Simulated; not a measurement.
## As$_{3}$Ir: reading a single point

```
As Ir
1.0
     5.48889    0.00000    0.00000
     0.00000    5.48889    0.00000
     0.00000    0.00000    5.48889
As Ir
6 2
Direct
  0.25000 0.00000 0.50000
  0.50000 0.75000 0.00000
  0.75000 0.00000 0.50000
  0.50000 0.25000 0.00000
  0.00000 0.50000 0.75000
  0.00000 0.50000 0.25000
  0.00000 0.00000 0.00000
  0.50000 0.50000 0.50000
```

Level: r2SCAN, no spin polarisation; 500 eV; 6×6×6 Γ-centred mesh; fermi-dirac occupations (width 0.1 eV); the program, fixed geometry.

**At the Fermi level.** It is a metal, with about 2.6 states/eV a cell as the mean within 0.25 eV of the Fermi level, mostly As p (51 %) and Ir d (35 %).
**Forces.** The forces vanish by the symmetry of the sites.
**Formation energy.** 0.83 eV an atom against the elements' usual phases (free molecules for gases, crystals otherwise, with no correction for O₂ or N₂), so at this geometry it isn't bound against them. Relaxing would lower it.
**Contacts.** As–As at 2.74 Å: least valence density 0.31 e/Å³ and ELF 0.45 there. As–Ir at 3.07 Å: least valence density 0.22 e/Å³ and ELF 0.32 there. Both are smooth PAW fields, read partly inside the augmentation spheres.
**Charges.** Bader charges in e: As +0.08, Ir -0.25. In the mean As gives up most and Ir takes most.

Origin: a known structure type with other elements, at an estimated volume, so it need not be a known compound.

Cost: the run behind this (8 atoms in its input) took 75 s of wall time on one thread (processor not recorded). The program was a development build.
